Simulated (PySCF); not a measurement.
**C5H8 (SMILES C1=CCCC1): properties at several levels of theory**

| quantity | value | level | conditions |
|---|---|---|---|
| dipole moment | 0.21 D | HF/def2-TZVP, PySCF | [1] |
| dipole moment | 0.23 D | PBE/def2-TZVP, PySCF | [1] |
| highest occupied level | -9.22 eV | HF/def2-TZVP, PySCF | [1] |
| highest occupied level | -5.70 eV | PBE/def2-TZVP, PySCF | [1] |
| mean static polarisability | 55.3 bohr³ | HF/def2-TZVP, PySCF | [1] |
| mean static polarisability | 58.5 bohr³ | PBE/def2-TZVP, PySCF | [1] |
| orbital gap | 13.07 eV | HF/def2-TZVP, PySCF | [1] |
| orbital gap | 5.23 eV | PBE/def2-TZVP, PySCF | [1] |

[1] gas phase, geometry B3LYP-D3(BJ)/def2-SVP.

Read each number with its level of theory.
